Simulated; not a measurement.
P2W in space group C2/m (No. 12; P on 4i, P on 4i, W on 4i), DFT-LDA with PAW potentials, all energies at zero smearing, with the estimated change up to a 700 eV cutoff added, with one set of potentials and settings (totals compare only within such a set). Cell of 6 atoms (4 P, 2 W): -23168.215 eV.

```tsv
element	reference phase	E (eV/atom)
P	Cmce, 4 atoms in the cell	-725.9590
W	Im-3m, 1 atoms in the cell	-10130.6821
```

Formation energy per atom, worked out: (-23168.215 − 4×(-725.9590) − 2×(-10130.6821))/6 = -0.502 eV/atom (-48 kJ per mol of atoms), at 0 K, without zero-point energy or fitted corrections.

The workflow started from a Materials Project entry (that database holds measured and hypothetical structures alike); the Crystallography Open Database files this formula in space group No. 12, but the cells were not matched. Its standing as an ambient phase is unchecked. Symmetry was held in the LDA relaxation; its stability against distortions is not shown here. The run is not spin-polarised. The references are the lowest solids computed at this level, not always the standard phases. Spin–orbit coupling is left out wherever it is not named.

Potentials: the earlier of the program's two PAW sets. The files were generated under PBE; for other functionals the program regenerates the frozen cores, and for LDA and PBEsol the local potential too.
